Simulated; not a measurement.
In PBE in a plane-wave PAW code, LaMg₃ in the cubic phase (Fm-3m; La on 4a, Mg on 4b, Mg on 8c) relaxes to a = 7.509 Å. Against the elements it lies at -0.13 eV/atom, with no fitted shifts.

Electronic character: metallic (no gap).

The first step of the workflow began from a Materials Project structure, measured or hypothetical; the Crystallography Open Database files this formula in space group No. 225, but the cells were not matched. Whether it is the stable phase at ambient conditions was not checked. The PBE relaxation kept the symmetry of its start; its stability against distortions is not shown here. The references are the lowest solids computed at this level, not always the standard phases. Scalar-relativistic: spin–orbit coupling is off unless named, which matters more the heavier the elements.

Potentials: the later of the program's two PAW sets.
